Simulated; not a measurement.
ZrSiO4 (zircon type, space group I4_1/amd)

```
CELL_PARAMETERS angstrom
     -3.31158     3.31158     2.99453
      3.31158    -3.31158     2.99453
      3.31158     3.31158    -2.99453
ATOMIC_POSITIONS crystal
  O  0.13685 0.32089 0.81595
  O  0.61315 0.92911 0.68405
  O  0.24506 0.92911 0.31595
  O  0.50494 0.32089 0.18405
  O  0.67911 0.86315 0.18405
  O  0.07089 0.75494 0.68405
  O  0.07089 0.38685 0.31595
  O  0.67911 0.49506 0.81595
  Si 0.50000 0.50000 0.00000
  Si 0.25000 0.75000 0.50000
  Zr 0.75000 0.25000 0.50000
  Zr 0.00000 0.00000 0.00000
```

This relaxed cell (volume V₀) is scaled evenly in all directions, its shape held. The atoms relax within the cell's symmetry.

Calculation: r2SCAN (plane waves to 500 eV, PAW, scalar-relativistic). k mesh 6×6×6 (Γ-centred), Fermi-Dirac smearing 0.05 eV. E stands for the smeared free energy. With the shape held, the modulus is that of even scaling; a crystal free to change shape is softer. The PAW data are the program's earlier set. ZrSiO4 is run without spin polarisation. ZrSiO4 was relaxed with its symmetry unable to fall. ΔE is measured from the relaxed starting cell.

```json
[
 {"V (Å³/atom)": "9.195", "ΔE (meV/atom)": "273.4"},
 {"V (Å³/atom)": "9.487", "ΔE (meV/atom)": "179.8"},
 {"V (Å³/atom)": "9.779", "ΔE (meV/atom)": "109.1"},
 {"V (Å³/atom)": "10.071", "ΔE (meV/atom)": "58.2"},
 {"V (Å³/atom)": "10.363", "ΔE (meV/atom)": "24.6"},
 {"V (Å³/atom)": "10.655", "ΔE (meV/atom)": "5.9"},
 {"V (Å³/atom)": "10.947", "ΔE (meV/atom)": "0.0"},
 {"V (Å³/atom)": "11.239", "ΔE (meV/atom)": "5.3"},
 {"V (Å³/atom)": "11.530", "ΔE (meV/atom)": "20.3"},
 {"V (Å³/atom)": "11.822", "ΔE (meV/atom)": "43.6"},
 {"V (Å³/atom)": "12.114", "ΔE (meV/atom)": "74.0"},
 {"V (Å³/atom)": "12.406", "ΔE (meV/atom)": "110.7"},
 {"V (Å³/atom)": "12.698", "ΔE (meV/atom)": "152.6"}
]
```

### Question
What is the fitted pressure derivative B₀′?

### Answer
4.4.

### Question
What bulk modulus at fixed cell shape B₀ follows from a third-order Birch-Murnaghan fit?

### Answer
228 GPa. Check by three points about V = 10.947 Å³/atom, step 0.292: d²E/dV² ≈ (5.9 − 2·0.0 + 5.3) meV / 0.292² = 0.131 eV/Å⁶, and V·d²E/dV² × 160.2 = 230 GPa.

(Under strain, the slope of the energy per volume gives the stress and its curvature an elastic modulus.)
